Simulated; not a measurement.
ScSiCN in space group P3m1 (No. 156; Sc on 1b, Si on 1c, C on 1b, N on 1c) at seven volumes, the unnamed program at the PBE level (PAW), shape and atoms relaxed at each. One row is withheld.

```
V (Å³/atom)  P (GPa)
-----------  -------
11.311             ?
11.683         11.12
12.056          5.15
12.429          0.00
12.802         -4.42
13.175         -8.21
13.548        -11.44
```

Q: Fit the shown pressures and predict the withheld one.

A: Third-order Birch–Murnaghan: P = (3/2)B₀(x^(7/2) − x^(5/2))[1 + (3/4)(B′ − 4)(x − 1)] with x = (V₀/V)^(2/3). Least squares on the six rows gives V₀ = 12.429 Å³/atom, B₀ = 158.4 GPa, B′ = 4.10. At V = 11.311, x = 1.0649 and P = 18.12 GPa. The run itself gave 18.05 GPa.

The start of the workflow was typed in or built on a structure type; neither database checked (COD, Materials Project) lists it. Its standing as an ambient phase is unchecked. The PBE relaxation kept the symmetry of its start; its stability against distortions is not shown here. No spin polarisation was allowed. The volume moved by -16 % from the start of the relaxation.

Potentials: the earlier of the program's two PAW sets.
